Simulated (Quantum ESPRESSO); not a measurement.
Space group P-43m (No. 215); a = b = c = 4.4071 Å, α = β = γ = 90.00°

| atom | site | symmetry | x | y | z |
|---|---|---|---|---|---|
| N | 4e | .3m | 0.2553 | 0.2553 | 0.2553 |
| Al | 3c | -42.m | 0.0000 | 0.5000 | 0.5000 |
| Ga | 1a | -43m | 0.0000 | 0.0000 | 0.0000 |

Cell and atoms were relaxed with PBEsol from Materials Project entry mp-1019378, within its symmetry.

Q: What does PBE (stringent potentials; pw.x of Quantum ESPRESSO, ONCV potentials, scalar-relativistic) give for the electronic structure near the Fermi level?

A: The PBE gap is 3.45 eV and nearly direct: the edges lie at 83 % of the way from M to Γ and Γ, the smallest direct gap within 0.02 eV of it. Another valence extremum on the path lies within 0.02 eV, too close to call. Spin-orbit splittings are left out.

The structure is a Materials Project entry; no match was found in the copy of COD used, and its stability was not checked.
